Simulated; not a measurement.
**Is this InGaP2 stable against decomposition?**

Method: DFT PBE, scalar-relativistic, plane waves, PAW. All cells share a 420 eV cutoff and Γ-centred k meshes spaced at most about 0.3 Å⁻¹ (about 0.25 or finer for metals, 2π included). No spin polarisation.

Energies over the elements count from the elements' standard structures at the same level, with no fitted energy shifts. The references include black phosphorus.

These are static total energies at zero pressure. The reference form of P is held partly by dispersion forces, which this level lacks.

The competitors are the elements and 6 reference phases of this chemical system (from databases or known types: GaP, In3Ga, InGa, InGaP2, InP, InP3), relaxed at the same level; other known phases may be missing.

The candidate was reached from: In and Ga ordered on rock salt sites.

```
In Ga P
1.0
     3.80360    0.00000    0.00000
     0.00000    3.80360    0.00000
     0.00000    0.00000    5.36193
In Ga P
1 1 2
Direct
  0.00000 0.00000 0.00000
  0.50000 0.50000 0.50000
  0.00000 0.00000 0.50000
  0.50000 0.50000 0.00000
```

**Question.** Where does it stand against these competitors?

**Answer.** Not stable. Its formation energy is 0.038 eV/atom. The lowest competing mixture at this composition is this:

```tsv
phase	space group	source	share of atoms	ΔE_f (eV/atom)
GaP	F-43m (No. 216)	Materials Project	0.5000	-0.432
InP	F-43m (No. 216)	Materials Project	0.5000	-0.245
```

The mixture lies at -0.339 eV/atom, and the candidate lies 0.38 eV/atom above it. The candidate matches no cell in the subsets of the Crystallography Open Database and the Materials Project at hand. A phase this far over the hull is unlikely to be made.
